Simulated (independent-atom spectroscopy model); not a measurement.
Data sheet for Li₂ThN₂ from an independent-atom model

Density 6.939 g/cm³ (from a cell in the Crystallography Open Database); formula mass 274 g/mol; mass fractions Li 5.1 %, Th 84.7 %, N 10.2 %.

**Photon attenuation.** Calculated by the mixture rule from the Elam, Ravel and Sieber tables (narrow beam).

| hν (keV) | μ/ρ (cm²/g) | half-value layer (mm) | photo (%) | coherent (%) | incoherent (%) |
| --- | --- | --- | --- | --- | --- |
| 2.15 | 1300 | 0.000769 | 99.2 | 0.8 | 0.0 |
| 10 | 143.5 | 0.00696 | 96.8 | 3.2 | 0.0 |
| 15 | 52.16 | 0.0192 | 93.9 | 5.9 | 0.1 |
| 59.54 | 5.719 | 0.175 | 89.8 | 8.4 | 1.8 |
| 67.5 | 4.156 | 0.240 | 88.1 | 9.5 | 2.5 |
| 122.1 | 3.489 | 0.286 | 92.9 | 4.2 | 2.9 |
| 140.5 | 2.477 | 0.403 | 91.4 | 4.7 | 4.0 |
| 347 | 0.3251 | 3.07 | 69.0 | 7.0 | 24.0 |
| 356 | 0.3096 | 3.23 | 68.0 | 7.0 | 25.0 |
| 511 | 0.1676 | 5.96 | 53.0 | 6.5 | 40.5 |

**Electron-excited X-ray lines.** Calculated thin-foil intensities (RBEB ionisation, xraylib yields and rates) for an ideal detector. Only a fixed set of main lines is modelled (Kα, Kβ; from Sc Lℓ, Lη, Lα, Lβ1-4,6,15, Lγ1-3; from Gd Mα and Mβ, which are rough), and Siegbahn partners within 80 eV are merged at their weighted mean. Lines under 0.5 % are left out.

Conditions: 100 keV beam, spectrum up to 10 keV.

```csv
energy (keV),assignment,relative intensity
0.392,"N Kα1,2",52.8
2.996,"Th Mα1,2",100.0
3.147,Th Mβ,58.3
```

**Photoelectron survey.** Simulated survey. Each area is atoms × Dirac-Hartree-Slater cross section × dipole angular factor (unpolarised light) × TPP-2M mean free path, with flat transmission and tabulated elemental binding energies, so there are no chemical shifts. The TPP-2M gap parameter is set to 0, which shortens the paths if the solid is an insulator. Listed are full shells bound by more than 14 eV, with kinetic energy above 150 eV and area above 1 % of the strongest (a doublet is listed only if both partners pass the cuts on binding and kinetic energy, and then whole if its stronger partner passes 1 %); Auger lines and the 2s levels of N, O and F are left out, and shallow levels are bands in real solids.

Conditions: photon energy 1486.7 eV, 54.7° between source and analyser.

| binding energy (eV) | assignment | relative intensity |
| --- | --- | --- |
| 16.6 | Th 6p3/2 | 1.9 |
| 24.5 | Th 6p1/2 | 0.68 |
| 85.4 | Th 5d5/2 | 15.8 |
| 92.5 | Th 5d3/2 | 10.7 |
| 182.0 | Th 5p3/2 | 9.7 |
| 229.0 | Th 5p1/2 | 3.0 |
| 290.0 | Th 5s | 3.1 |
| 333.1 | Th 4f7/2 | 100.0 |
| 342.4 | Th 4f5/2 | 78.0 |
| 401.6 | N 1s | 14.8 |
| 675.2 | Th 4d5/2 | 54.2 |
| 712.1 | Th 4d3/2 | 34.7 |
| 966.4 | Th 4p3/2 | 18.4 |
| 1168.0 | Th 4p1/2 | 3.2 |
| 1330.0 | Th 4s | 2.4 |
